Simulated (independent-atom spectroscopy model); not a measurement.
# Electron backscattering and penetration of RhI₃

Material: RhI₃, density 5.792 g/cm³ (from a DFT-relaxed cell). Monte Carlo simulation with 6000 electron tracks, free-atom Dirac elastic cross sections and the Joy-Luo stopping power; no straggling, secondaries or channelling.

Beam tilt 70° from the normal.

```tsv
beam (keV)	backscatter coefficient	mean exit energy / beam energy	depth holding 99 % of tracks (nm)	median deposition depth (nm)	radius holding 90 % of exits (nm)
2	0.62	0.78	48	9.1	28
5	0.64	0.81	170	39	96
10	0.66	0.84	490	120	270
```

Run: 0.29 s of CPU time on 1 thread of Intel(R) Xeon(R) Processor @ 2.60GHz (shared host), peak memory 0.87 GiB.
